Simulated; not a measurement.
Mg2Ge (anti-fluorite, Fm-3m), a = 6.421 Å, b = 6.421 Å, c = 6.421 Å, α = 90.00°, β = 90.00°, γ = 90.00°; the cell used has 3 atoms.

Relaxed with PBE.

Question: Decompose the optical modes at the zone centre into irreducible representations, and say which are infrared and Raman allowed.

Answer: Point group m-3m: Γ_opt = T1u + T2g. Infrared: T1u. Raman: T2g.

Question: Assign frequencies (DFPT, the unnamed program at the PBE level (PAW); without the LO–TO term).

Answer: T1u 208, T2g 249 cm⁻¹.

The cell was relaxed with PBE under the symmetry of its start; of distortions, only those at the zone centre were tested.

Potentials: the later of the program's two PAW sets.
